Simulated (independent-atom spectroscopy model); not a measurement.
**X-ray reflectivity of WS₂ / CoSi₂ / SrTiO₃**

Simulated: specular X-ray reflectivity by Parratt recursion with Névot-Croce roughness and Henke factors; no beam divergence or background; θ is the grazing angle of incidence, not 2θ. Photon energy 10000 eV; layers from the top.

```
 layer  density (g/cm³)  thickness (nm)  roughness of its top (nm)
   WS₂             7.21            8.43                       0.11
 CoSi₂             4.33            36.8                       0.73
SrTiO₃             5.12       substrate                        0.2
```

(θ (°), log₁₀ R): (0.070, -0.01), (0.090, -0.02), (0.110, -0.02), (0.130, -0.02), (0.150, -0.03), (0.170, -0.04), (0.190, -0.04), (0.210, -0.06), (0.230, -0.09), (0.250, -0.21), (0.270, -0.43), (0.290, -0.51), (0.310, -0.73), (0.330, -0.82), (0.350, -1.00), (0.370, -1.24), (0.390, -1.35), (0.410, -1.54), (0.430, -1.84), (0.450, -1.94), (0.470, -2.07), (0.490, -2.35), (0.510, -2.36), (0.530, -2.32), (0.550, -2.45), (0.570, -2.47), (0.590, -2.36), (0.610, -2.39), (0.630, -2.50), (0.650, -2.49), (0.670, -2.46), (0.690, -2.57), (0.710, -2.70), (0.730, -2.70), (0.750, -2.73), (0.770, -2.90), (0.790, -3.04), (0.810, -3.03), (0.830, -3.09), (0.850, -3.29), (0.870, -3.34), (0.890, -3.27), (0.910, -3.33), (0.930, -3.46), (0.950, -3.38), (0.970, -3.31), (0.990, -3.39), (1.010, -3.46), (1.030, -3.39), (1.050, -3.37), (1.070, -3.47), (1.090, -3.55), (1.110, -3.50), (1.130, -3.52), (1.150, -3.65), (1.170, -3.74), (1.190, -3.69), (1.210, -3.73), (1.230, -3.88), (1.250, -3.93)

The reflectivity stays below one half from 0.27° on. Away from its ends the grid shows 8 minima deeper than 0.02 in log₁₀ R, and log₁₀ R is -3.9 at 1.25°. Above the critical angle this step would barely resolve the fastest fringes.
